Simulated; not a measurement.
# CoMo: rattling a relaxed structure

It was reached by relaxing an invented guess, and it needn't be the stable form of this composition.

These are results of an electronic-structure code, DFT PBE, scalar-relativistic, plane waves, PAW, not measurements. Settings: cutoff 420 eV, Γ-centred mesh 14×14×14 on the computed 4-atom cell, Gaussian smearing of 0.10 eV; no spin polarisation.

The cell below (4 atoms, space group Fd-3m (No. 227)) is relaxed within its symmetry.

```cif
data_structure
_symmetry_space_group_name_H-M 'P 1'
_symmetry_Int_Tables_number 1
_cell_length_a 4.2100
_cell_length_b 4.2100
_cell_length_c 4.2100
_cell_angle_alpha 60.000
_cell_angle_beta 60.000
_cell_angle_gamma 60.000
_cell_volume 52.76
loop_
_atom_site_label
_atom_site_type_symbol
_atom_site_fract_x
_atom_site_fract_y
_atom_site_fract_z
_atom_site_occupancy
Co1 Co 0.50000 0.50000 0.50000 1
Co2 Co 0.75000 0.75000 0.75000 1
Mo1 Mo 0.00000 0.00000 0.00000 1
Mo2 Mo 0.25000 0.25000 0.25000 1
```

For the test a repeat of it with 8 atoms (edges 4.21, 4.21, 7.29 Å) was strained at random (σ = 1.5 % a component), the atoms were moved at random (σ = 0.10 Å), and all was relaxed again on a coarse 6×6×6 mesh (in the run’s order of axes) with 0.20 eV smearing, with no symmetry imposed.

Trial moments died out on the coarse mesh, so the last step has no spin; another magnetic start might hold.

Question: Does it come back?

Answer: It returns, within 1 meV/atom of the unmoved cell on that mesh and with the same symmetry when read at 0.1 Å (I4_1/amd at 0.01 Å, so small strains and shifts remain). So it is stable against the distortions that fit this cell and that this random move excites. Modes that don't fit the cell aren't tested. Another cell of CoMo relaxed alike, in P4/mmm, lies 223 meV/atom lower, so this cell isn't the stable form at this level.

Wall time of the runs, where recorded: PBE single point (2 runs, 4 to 8 atoms), 12 to 16 s each; PBE cell relaxation (3 runs, 2 to 8 atoms), 38 s to 6.3 min each. They ran on one thread of Intel Xeon at 2.7 GHz. Launch command: `dft run input.yaml --threads 1 --pin off --max-ram 2560MiB --backend cpu --events-out ev --progress --plain --runs-dir out`. Each time covers all that its run computed. The hosts were shared with other jobs. The program was a development build.
